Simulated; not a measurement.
P2Si:
```yaml
crystal:
  lattice:
    - [4.82768, 0.00000, 0.00000]
    - [0.00000, 4.82768, 0.00000]
    - [0.00000, 0.00000, 32.00000]
  atoms:
    - { symbol: Si, position: [0.00000, 0.00000, 0.50000] }
    - { symbol: Si, position: [0.50000, 0.50000, 0.50000] }
    - { symbol: P, position: [0.16280, 0.66280, 0.54228] }
    - { symbol: P, position: [0.83720, 0.33720, 0.54228] }
    - { symbol: P, position: [0.66280, 0.83720, 0.45772] }
    - { symbol: P, position: [0.33720, 0.16280, 0.45772] }
```
The layer is periodic in x and y and isolated along z.

Relaxed with r²SCAN+D4.

**Question.** Tabulate the total density of states from plane-wave PAW r²SCAN+D4.

**Answer.** States/eV per cell of 6 atoms, means over 0.25 eV bins, energy of the bin centre from the valence-band maximum.

```tsv
E (eV)	total
-7.87	0.00
-7.62	0.02
-7.37	0.20
-7.12	0.28
-6.87	0.40
-6.62	2.87
-6.37	8.76
-6.12	3.47
-5.87	0.00
-5.62	0.00
-5.37	0.00
-5.12	0.00
-4.87	0.00
-4.62	1.22
-4.37	1.61
-4.12	2.47
-3.87	5.62
-3.62	5.33
-3.37	2.96
-3.12	2.12
-2.87	2.61
-2.62	3.28
-2.37	3.58
-2.12	3.94
-1.87	4.18
-1.62	5.63
-1.37	2.01
-1.12	0.93
-0.87	1.52
-0.62	6.24
-0.37	5.63
-0.12	3.14
0.13	0.00
0.38	0.00
0.63	0.00
0.88	0.00
1.13	0.00
1.38	0.00
1.63	0.00
1.88	0.00
2.13	1.60
2.38	3.97
2.63	3.48
2.88	2.66
3.13	2.74
3.38	4.13
3.63	3.33
3.88	4.66
4.13	4.73
4.38	3.07
4.63	3.39
4.88	2.08
5.13	5.52
5.38	6.41
5.63	4.30
5.88	5.65
```

Space group P-42_1m (buckled pentagonal (penta-graphene)-type). The layer was typed in or built on a layer type; whether it exists free-standing was not checked. The r²SCAN+D4 relaxation kept the symmetry of its start; whether a distortion lowers the energy is not shown.

Potentials: the later of the program's two PAW sets.
